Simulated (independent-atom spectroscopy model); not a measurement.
Ion backscattering of EuHo₂S₄

Material: EuHo₂S₄, density 6.057 g/cm³ (from a DFT-relaxed cell). Calculated for a thin film: kinematic factor at the mean atomic weight, Rutherford cross section in the laboratory frame with L'Ecuyer screening, area = atoms × cross section. Energy loss, isotope splitting and nuclear resonances are left out, resolution is ideal, and atoms about as light as the ion give no peak.

Conditions: 2 MeV ⁴He ions, scattering angle 170°.

| energy (keV) | assignment | relative intensity | kinematic factor | cross section (b/sr) |
| --- | --- | --- | --- | --- |
| 1215 | S | 11.2 | 0.6076 | 0.326 |
| 1801 | Eu | 44.2 | 0.9007 | 5.15 |
| 1816 | Ho | 100.0 | 0.9081 | 5.82 |

Q: How do the shares of the listed intensity compare with the atomic fractions?

A: Ho: 64.3 % of the intensity, 28.6 % of the atoms; Eu: 28.5 % of the intensity, 14.3 % of the atoms; S: 7.2 % of the intensity, 57.1 % of the atoms. The Rutherford cross section grows roughly as Z².
